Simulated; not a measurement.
A run. Input:

Input:
```yaml
crystal:
  lattice:
    - [0.0, 3.235, 3.235]
    - [3.235, 0.0, 3.235]
    - [3.235, 3.235, 0.0]
  atoms:
    - { symbol: Sr, position: [0.0, 0.0, 0.0] }
    - { symbol: Te, position: [0.5, 0.5, 0.5] }
kpoints:
  mp_grid: { grid: [7, 7, 7] }
basis: { xc_grid: 2 }
hamiltonian:
  xc: pbesol
  pseudopotentials: { kind: paw }
scf:
  occupations: { method: gaussian, width: 0.05 }
relax:
  f_tol: 0.02
  max_steps: 150
  cell: {}
output: { eigenvalues: true }
```

Output (shortened):

```
Pseudopotential: Sr, paw, valence charge 10
Pseudopotential: Te, paw, valence charge 16
Functional definition: PBEsol
Crystal: 2 atoms, lattice volume = 67.710 Å³
Basis set: ecut = 420 eV, 1363 PW (Γ), exchange–correlation on 64×64×64 points (8 copies of the dense FFT grid, shifted against one another)
Bands: 17, of which v1, the nominal top of the filled ones, is band 13 counted from 1 (12 counted from 0)
Symmetry: 48 space group operations
Space group: Fm-3m (ITA 225), of the structure as read, at distance tolerance 4.1e-5 Å
k-points: 20 of 343
SCF iter   1: F=—  HF=-10397.178416 eV  |F-HF|=—  |Δ(HF+E_count)|=         —  Δρ=2.09e-3  dr2=4.15e-3  ethr=1.77e-3  ⟨swp⟩=8.9  Hψ=2200  notcnv=0
preconditioner: auto → none
SCF iter   2: F=—  HF=-10397.177897 eV  |F-HF|=—  |Δ(HF+E_count)|=   5.18e-4  Δρ=8.24e-4  dr2=2.80e-4  ethr=1.60e-5  ⟨swp⟩=2.3  Hψ=760  notcnv=0
SCF iter   3: F=—  HF=-10397.178000 eV  |F-HF|=—  |Δ(HF+E_count)|=   1.02e-4  Δρ=3.11e-4  dr2=3.86e-5  ethr=1.08e-6  ⟨swp⟩=2.3  Hψ=487  notcnv=0
SCF iter   4: F=—  HF=-10397.178019 eV  |F-HF|=—  |Δ(HF+E_count)|=   1.88e-5  Δρ=2.75e-5  dr2=5.39e-7  ethr=1.48e-7  ⟨swp⟩=2.0  Hψ=410  notcnv=0
iter 5 did not close the SCF: its close was put off for the readings that it lacked (scf_convergence_deferred on its scf_iter line)
SCF iter   5: F=-10397.178019 eV  HF=-10397.178019 eV  |F-HF|=1.31e-9  |Δ(HF+E_count)|=   3.54e-8  Δρ=4.68e-6  dr2=5.90e-9  ethr=2.07e-9  ⟨swp⟩=2.0  Hψ=526  notcnv=0
SCF iter   6: F=-10397.178019 eV  HF=-10397.178019 eV  |F-HF|=5.57e-10  |Δ(HF+E_count)|=   5.12e-9  Δρ=6.69e-7  dr2=5.57e-10  ethr=2.27e-11  ⟨swp⟩=4.0  Hψ=1704  notcnv=0
SCF 1 converged in 6 iterations: F = -10397.178019 eV  dr2 = 5.57e-10
relax step   1: F+E_penalty+E_count = -10397.17801864 eV  Δ(F+E_penalty+E_count) = +0.000e0 eV  max|allowed force component| = 0.0 eV/Å  Δτ_max = 0.0000 Å  P = +2.563 GPa  Ω = 67.710 Å³  (6 SCF iters, dr2 threshold 1.00e-7 eV, accepted)
Crystal: 2 atoms, lattice volume = 73.038 Å³
Basis set: ecut = 420 eV, 1411 PW (Γ), exchange–correlation on 64×64×64 points (8 copies of the dense FFT grid, shifted against one another)
iter 1 solved again at ethr=4.52e-5 eV; its pass at ethr=3.10e-3 eV (dr2=1.18e-2 eV) is discarded
SCF iter   1: F=—  HF=-10397.213955 eV  |F-HF|=—  |Δ(HF+E_count)|=         —  Δρ=2.51e-3  dr2=1.22e-2  ethr=4.52e-5  ⟨swp⟩=1.0  Hψ=2331  notcnv=0
preconditioner: auto → none
SCF iter   2: F=—  HF=-10397.209574 eV  |F-HF|=—  |Δ(HF+E_count)|=   4.38e-3  Δρ=9.76e-4  dr2=9.18e-4  ethr=4.52e-5  ⟨swp⟩=3.2  Hψ=634  notcnv=0
SCF iter   3: F=—  HF=-10397.209486 eV  |F-HF|=—  |Δ(HF+E_count)|=   8.78e-5  Δρ=4.69e-4  dr2=1.75e-4  ethr=3.53e-6  ⟨swp⟩=2.1  Hψ=437  notcnv=0
SCF iter   4: F=—  HF=-10397.209511 eV  |F-HF|=—  |Δ(HF+E_count)|=   2.43e-5  Δρ=5.10e-5  dr2=2.54e-6  ethr=6.74e-7  ⟨swp⟩=2.5  Hψ=476  notcnv=0
SCF iter   5: F=-10397.209511 eV  HF=-10397.209511 eV  |F-HF|=5.10e-8  |Δ(HF+E_count)|=   6.55e-7  Δρ=1.30e-5  dr2=7.10e-8  ethr=7.69e-10  ⟨swp⟩=8.3  Hψ=1887  notcnv=0
SCF 2 converged in 5 iterations: F = -10397.209511 eV  dr2 = 7.10e-8
relax step   2: F+E_penalty+E_count = -10397.20951137 eV  Δ(F+E_penalty+E_count) = -3.149e-2 eV  max|allowed force component| = 0.0 eV/Å  Δτ_max = 0.0000 Å  P = -0.448 GPa  Ω = 73.038 Å³  energy of the carried Pulay correction = -4.239e-4 eV  (5 SCF iters, …
Crystal: 2 atoms, lattice volume = 72.192 Å³
iter 1 solved again at ethr=9.43e-7 eV; its pass at ethr=3.10e-3 eV (dr2=2.45e-4 eV) is discarded
SCF iter   1: F=—  HF=-10397.210988 eV  |F-HF|=—  |Δ(HF+E_count)|=         —  Δρ=3.83e-4  dr2=2.79e-4  ethr=9.43e-7  ⟨swp⟩=2.4  Hψ=2244  notcnv=0
preconditioner: auto → none
SCF iter   2: F=—  HF=-10397.210885 eV  |F-HF|=—  |Δ(HF+E_count)|=   1.04e-4  Δρ=1.46e-4  dr2=2.05e-5  ethr=9.43e-7  ⟨swp⟩=2.6  Hψ=557  notcnv=0
SCF iter   3: F=—  HF=-10397.210886 eV  |F-HF|=—  |Δ(HF+E_count)|=   1.84e-6  Δρ=6.77e-5  dr2=3.70e-6  ethr=7.87e-8  ⟨swp⟩=2.4  Hψ=468  notcnv=0
SCF iter   4: F=-10397.210887 eV  HF=-10397.210887 eV  |F-HF|=6.52e-9  |Δ(HF+E_count)|=   2.55e-7  Δρ=8.62e-6  dr2=7.08e-8  ethr=7.69e-10  ⟨swp⟩=6.2  Hψ=1851  notcnv=0
SCF 3 converged in 4 iterations: F = -10397.210887 eV  dr2 = 7.08e-8
relax step   3: F+E_penalty+E_count = -10397.21088674 eV  Δ(F+E_penalty+E_count) = -1.375e-3 eV  max|allowed force component| = 0.0 eV/Å  Δτ_max = 0.0000 Å  P = -0.045 GPa  Ω = 72.192 Å³  energy of the carried Pulay correction = -3.599e-4 eV  (4 SCF iters, …
Crystal: 2 atoms, lattice volume = 72.192 Å³
iter 1 solved again at ethr=6.03e-7 eV; its pass at ethr=3.10e-3 eV (dr2=1.57e-4 eV) is discarded
SCF iter   1: F=—  HF=-10397.211063 eV  |F-HF|=—  |Δ(HF+E_count)|=         —  Δρ=2.16e-4  dr2=1.01e-6  ethr=6.03e-7  ⟨swp⟩=4.0  Hψ=3202  notcnv=0
preconditioner: auto → none
SCF iter   2: F=—  HF=-10397.211203 eV  |F-HF|=—  |Δ(HF+E_count)|=   1.40e-4  Δρ=1.08e-4  dr2=2.12e-7  ethr=3.89e-9  ⟨swp⟩=2.1  Hψ=609  notcnv=0
SCF iter   3: F=—  HF=-10397.211248 eV  |F-HF|=—  |Δ(HF+E_count)|=   4.52e-5  Δρ=1.47e-5  dr2=6.47e-9  ethr=8.16e-10  ⟨swp⟩=2.9  Hψ=478  notcnv=0
SCF iter   4: F=—  HF=-10397.211249 eV  |F-HF|=—  |Δ(HF+E_count)|=   8.48e-7  Δρ=1.31e-6  dr2=1.65e-10  ethr=2.49e-11  ⟨swp⟩=2.0  Hψ=497  notcnv=0
SCF iter   5: F=-10397.211249 eV  HF=-10397.211249 eV  |F-HF|=1.09e-11  |Δ(HF+E_count)|=   6.50e-9  Δρ=1.29e-7  dr2=1.95e-11  ethr=1.00e-12  ⟨swp⟩=9.7  Hψ=2126  notcnv=0
SCF 4 converged in 5 iterations: F = -10397.211249 eV  dr2 = 1.95e-11
relax step   4: F+E_penalty+E_count = -10397.21124917 eV  Δ(F+E_penalty+E_count) = -3.624e-4 eV  max|allowed force component| = 0.0 eV/Å  Δτ_max = 0.0000 Å  P = -0.045 GPa  Ω = 72.192 Å³  stress off target by 4.55e-2 GPa  SCF on the basis re-selected at this …
basis re-selected at this cell: Δ(F+E_penalty+E_count) = -3.624e-4 eV, ΔP = -0.001 GPa vs the last step
the relaxation is at rest under the 48 symmetry operations that the run kept from its start: a minimum is not shown …
SCF converged after 5 iterations
Stability not checked: this state was not tested for a lower state beside it, because too few of the mixer's solves of this state at the end of the SCF gave a …
Free energy (F): -10397.211249 eV
Harris-Foulkes:  -10397.211249 eV  (|F-HF|=1.09e-11)
Internal energy: -10397.211249 eV  (E = F + TS)
E sigma→0 (E₀):  -10397.211249 eV
Fermi energy:    7.659437 eV
--- Per-component energies (eV) ---
  E_band       = -369.020176
  E_kinetic    = 426.800995
  E_local      = -2072.096378  (includes V_loc(G=0)·N_el)
  E_nonlocal   = -104.051185
  E_hartree    = 1035.136584
  E_xc         = -295.804350
  E_vxc        = -266.759337  (∫ρ·V_xc dr)
  E_paw        = -7229.930007  (= ΣΔE_a)
  E_vpaw       = -423.187033  (= ΣTr[D̂ρ^β])
  E_aug_tail   = -0.000207  (compensation charges beyond the density's cutoff)
  E_ewald      = -2157.775866
  E_core_change = 0.509163  (= ΣΔE_core)
  E_smearing   =  0.000000  (= −TS)
  E_closure    = 0.000000  (closes the sum)
  Σ components = -10397.211249   (vs F -10397.211249, Δ=0.00e0)
  [band-id]    e_kinetic+e_local+e_nonlocal+2·e_hartree+e_vxc+e_vpaw+e_augmentation_tail = -369.019975   (vs E_band -369.020176, Δ=2.02e-4)
--- Forces (eV/Å), atoms counted from 1 ---
  atom   1  Sr     0.00000000     0.00000000     0.00000000
  atom   2  Te     0.00000000     0.00000000     0.00000000
  max |Σ_I F_I| component: 0.0 eV/Å
--- Stress (GPa, compression-positive) ---
       -0.045475       0.000000       0.000000
        0.000000      -0.045475       0.000000
        0.000000       0.000000      -0.045475
  P = ⅓ Tr σ = -0.0455 GPa (-0.455 kbar)
--- Band table (eV; the first three rows and the last of 20) ---
  k-point 0: bands = ["-28.2790", "-28.2790", "-28.2669", "-28.2669", "-28.2669", "-27.6210", "-9.6401", "-9.6401", "-9.6401", "-3.2442", "6.8462", "6.8462", "6.8462", "9.6594", "10.0621", "10.0621", "10.0621"]
  k-point 1: bands = ["-28.2790", "-28.2790", "-28.2669", "-28.2669", "-28.2669", "-27.6200", "-9.6693", "-9.6410", "-9.6410", "-3.1248", "5.9810", "6.5479", "6.5479", "9.9262", "10.3383", "10.3383", "10.8057"]
  k-point 2: bands = ["-28.2790", "-28.2790", "-28.2668", "-28.2667", "-28.2667", "-27.6179", "-9.7330", "-9.6432", "-9.6432", "-2.8403", "4.7534", "6.0448", "6.0448", "10.0616", "11.0292", "11.0292", "12.3425"]
  k-point 19: bands = ["-28.2832", "-28.2789", "-28.2668", "-28.2666", "-28.2663", "-27.6098", "-9.7178", "-9.7134", "-9.6749", "-2.6507", "4.9557", "5.1321", "5.5935", "10.2523", "11.2594", "11.6049", "12.6956"]
--- Relaxed structure (3 steps of the walk, 3 accepted, 1 SCFs on fresh bases) ---
  F+E_penalty+E_count = -10397.21124917 eV   max|allowed force component| = 0.0 eV/Å   (the final SCF, on the basis selected at the relaxed cell)
  cell:  # Å, volume = 72.1923 Å³
    - [0.0, 3.304864077565057, 3.304864077565057]
    - [3.304864077565057, 0.0, 3.304864077565057]
    - [3.304864077565057, 3.304864077565057, 0.0]
  atoms:
    - { symbol: Sr, position: [0.0, 0.0, 0.0] }
    - { symbol: Te, position: [0.5000000000000001, 0.5000000000000001, 0.5000000000000001] }
```

Cost: very roughly 10 core-seconds on shared cores.

The PBEsol relaxation kept the symmetry of its start. Scalar-relativistic: spin–orbit coupling is off unless named, which matters more the heavier the elements.

Potentials: the later of the program's two PAW sets.

The program is a plane-wave DFT code.
